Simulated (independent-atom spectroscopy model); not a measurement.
**X-ray reflectivity of BN / SnO₂ / Ir / Si**

Model calculation of the specular X-ray reflectivity by Parratt recursion with Névot-Croce roughness and Henke factors; no beam divergence or background; θ is the grazing angle of incidence, not 2θ. Photon energy 8047.8 eV; layers from the top.

| layer | density (g/cm³) | thickness (nm) | roughness of its top (nm) |
| --- | --- | --- | --- |
| BN | 1.87 | 29.9 | 0.77 |
| SnO₂ | 6.61 | 2.37 | 0.27 |
| Ir | 21.14 | 19.2 | 0.72 |
| Si | 2.33 | substrate | 0.97 |

(θ (°), log₁₀ R): (0.070, 0.00), (0.090, 0.00), (0.110, 0.00), (0.130, 0.00), (0.150, 0.00), (0.170, 0.00), (0.190, -0.01), (0.210, -0.02), (0.230, -0.06), (0.250, -0.05), (0.270, -0.04), (0.290, -0.05), (0.310, -0.07), (0.330, -0.08), (0.350, -0.08), (0.370, -0.07), (0.390, -0.08), (0.410, -0.11), (0.430, -0.13), (0.450, -0.14), (0.470, -0.14), (0.490, -0.16), (0.510, -0.19), (0.530, -0.24), (0.550, -0.31), (0.570, -0.39), (0.590, -0.55), (0.610, -0.85), (0.630, -1.07), (0.650, -1.08), (0.670, -1.15), (0.690, -1.31), (0.710, -1.65), (0.730, -2.10), (0.750, -2.04), (0.770, -1.87), (0.790, -1.84), (0.810, -1.85), (0.830, -1.93), (0.850, -2.19), (0.870, -2.78), (0.890, -4.00), (0.910, -3.33), (0.930, -2.98), (0.950, -2.70), (0.970, -2.50), (0.990, -2.50), (1.010, -2.69), (1.030, -3.01), (1.050, -3.24)

The reflectivity stays below one half from 0.55° on. Away from its ends the grid shows 3 minima deeper than 0.02 in log₁₀ R, and log₁₀ R is -3.2 at 1.05°.
